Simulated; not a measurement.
W2CCl2:
```yaml
crystal:
  lattice:
    - [3.36682, 0.00000, 0.00000]
    - [-1.68341, 2.91575, 0.00000]
    - [0.00000, 0.00000, 37.00000]
  atoms:
    - { symbol: Cl, position: [0.33333, 0.66667, 0.42712] }
    - { symbol: W, position: [0.66667, 0.33333, 0.47546] }
    - { symbol: C, position: [0.00000, 0.00000, 0.50000] }
    - { symbol: W, position: [0.33333, 0.66667, 0.52454] }
    - { symbol: Cl, position: [0.66667, 0.33333, 0.57288] }
```
Free-standing layer in the xy plane with vacuum along z and no interaction between images.

Relaxed with r²SCAN+D4. Special points in fractions of this cell's reciprocal vectors: Γ (0.000, 0.000, 0.000); M (0.500, 0.000, 0.000); K (0.333, 0.333, 0.000).

List the band energies nearest the valence-band maximum at these points for DFT-r²SCAN+D4 with spin–orbit coupling with PAW potentials.

In eV from the valence-band maximum; about four levels below and three above (degenerate sets whole), none deeper than 8.9 eV; points with the same levels are listed once.

| k | below | above |
|---|---|---|
| Γ | -3.59 -3.59 -0.01 -0.01 | 0.53 0.53 0.92 0.92 |
| M | -1.03 -1.03 0.00 0.00 | 0.29 0.29 0.90 0.90 |
| K | -2.11 -2.11 -1.92 -1.92 | 1.19 1.19 1.47 1.47 |

Space group P-3m1 (M2XT2 MXene (fcc sites)-type). The layer was typed in or built on a layer type; whether it exists free-standing was not checked. The cell was relaxed with r²SCAN+D4 under the symmetry of its start; its stability against distortions is not shown here. The run is not spin-polarised.

Potentials: the later of the program's two PAW sets.
